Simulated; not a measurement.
Polymorphs of FeCo, each relaxed with DFT-PBEsol with PAW potentials:

A: CsCl type (Pm-3m)
a = b = c = 2.8003 Å, α = β = γ = 90.00°

| atom | site | symmetry | x | y | z |
|---|---|---|---|---|---|
| Fe | 1a | m-3m | 0.0000 | 0.0000 | 0.0000 |
| Co | 1b | m-3m | 0.5000 | 0.5000 | 0.5000 |

B: Fd-3m
a = 5.589 Å, b = 5.589 Å, c = 5.589 Å, α = 90.00°, β = 90.00°, γ = 90.00°

```json
[
 {"atom": "Fe", "site": "8b", "symmetry": "-43m", "x": "0.5000", "y": "0.5000", "z": "0.5000"},
 {"atom": "Co", "site": "8a", "symmetry": "-43m", "x": "0.0000", "y": "0.0000", "z": "0.0000"}
]
```

Problem. Put the candidates in order of energy per atom at 0 K, lowest first, for PBEsol.

Solution. A (+0 meV/atom), B (+56 meV/atom)

Spin orders computed, not proven ground states: A ferromagnetic; B ferromagnetic. Constructed cells (a structure type filled with these elements, in neither database checked): B. Not the usual ambient phase: B. All cells were relaxed under the symmetry of their starts (and spin orders); stability against distortions was not tested throughout.

Energies hold the estimated change up to a 700 eV cutoff; steps of a few meV lie near the error of the meshes.

Potentials: the earlier of the program's two PAW sets. The files were generated under PBE; for other functionals the program regenerates the frozen cores, and for LDA and PBEsol the local potential too.
